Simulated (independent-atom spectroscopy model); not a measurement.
GdAl₄Ni: X-ray fluorescence

Material: GdAl₄Ni, density 5.222 g/cm³ (from a DFT-relaxed cell). Calculated with the Sherman equation for a thick sample under monochromatic light: primary fluorescence only, ideal detector. Only a fixed set of main lines is modelled (Kα, Kβ; from Sc Lℓ, Lη, Lα, Lβ1-4,6,15, Lγ1-3; from Gd Mα and Mβ, which are rough), and Siegbahn partners within 80 eV are merged at their weighted mean. Lines under 1 keV or 0.3 % are left out.

Conditions: 22.163 keV photons, incidence 45°, take-off 45° from the surface.

```csv
energy (keV),assignment,relative intensity,depth (μm)
5.362,Gd Lℓ,2.1,5.4
6.050,Gd Lη,1.2,7.2
6.054,"Gd Lα1,2",69.1,7.2
6.687,Gd Lβ4,14.4,9.1
6.713,Gd Lβ1,55.9,9.2
6.832,Gd Lβ3,21.5,9.5
6.867,Gd Lβ6,0.89,9.6
7.102,"Gd Lβ2,15",16.9,10
7.472,"Ni Kα1,2",100.0,6.0
7.790,Gd Lγ1,7.1,6.6
8.098,"Gd Lγ2,3",5.3,5.7
8.265,"Ni Kβ1,3",13.4,6.0
```

The depth is the 1/e sampling depth of each line in this geometry.

Q: How do the shares of the listed intensity compare with the atomic fractions?

A: Gd: 63.2 % of the intensity, 16.7 % of the atoms; Ni: 36.8 % of the intensity, 16.7 % of the atoms. Excitation, fluorescence yield and absorption in the matrix differ from line to line. No peak is listed for Al (not excited, outside the range or under the cut).
